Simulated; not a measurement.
With r²SCAN (plane waves, PAW), Cs3Bi in the cubic phase (Fm-3m; Cs on 8c, Cs on 4b, Bi on 4a) relaxes to a = 9.368 Å. Against the elements it lies at -0.49 eV/atom, with no fitted shifts.

It is gapped at this level: 0.80 eV (indirect). The valence maximum lies at X and the conduction minimum at Γ. The screened hybrid HSE06 puts the gap at 0.79 eV. Gap from r²SCAN with spin–orbit coupling: 0.44 eV. Electrons at the band edge weigh 0.16 mₑ (isotropic).

An equation-of-state fit gives a bulk modulus of 10.3 GPa. The relaxed-ion elastic constants in GPa are C11 = 12.3, C12 = 9.4, C44 = 9.9. The elastic constants imply a Debye temperature near 88.1 K. Without the LO–TO term the highest mode at Γ lies at 7.6 meV. Bader charges are Cs +0.61 to +0.67, Bi -1.89 e.

The workflow started from a Materials Project entry (that database holds measured and hypothetical structures alike); the Crystallography Open Database copy checked does not list it. With Cs and Bi taken as one species the cell has the higher symmetry Im-3m, so it may be an ordered model of a mixed-site phase. Its standing as an ambient phase is unchecked. The cell was relaxed with r²SCAN under the symmetry of its start; its stability against distortions is not shown here. The references are the lowest solids computed at this level, not always the standard phases. Spin–orbit coupling is left out wherever it is not named.

Potentials: the later of the program's two PAW sets.
